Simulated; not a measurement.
SiBi$_{2}$O$_{5}$ (Cmcm) was relaxed and computed twice (plane waves, PAW), once with PBE and once with r²SCAN.

```json
[
 {"": "cell", "run 1": "a = 15.322 Å, b = 5.554 Å, c = 5.358 Å, α = β = γ = 90.00°", "run 2": "a = 15.151 Å, b = 5.482 Å, c = 5.306 Å, α = 90.00°, β = 90.00°, γ = 90.00°"},
 {"": "gap (eV)", "run 1": "2.76", "run 2": "3.29"},
 {"": "ΔH_f (eV/atom)", "run 1": "-1.79", "run 2": "-1.95"},
 {"": "B₀ by P(V) fit (GPa)", "run 1": "91.4", "run 2": "103"},
 {"": "electron conductivity mass (mₑ)", "run 1": "0.45", "run 2": "0.54"}
]
```

Question: Which run used which functional?

Answer: Run 1 is PBE, run 2 is r²SCAN.

Typed or built starts, not in the databases checked: SiBi2O5, Cmcm (Pearson symbol oS32). All cells were relaxed under the symmetry of their starts (and spin orders); stability against distortions was not tested throughout. Spin–orbit coupling is left out wherever it is not named.

Potentials: the earlier of the program's two PAW sets.

The program is a plane-wave DFT code.

Formation energies count from the lowest solids of the elements computed at the same level, not from gases.
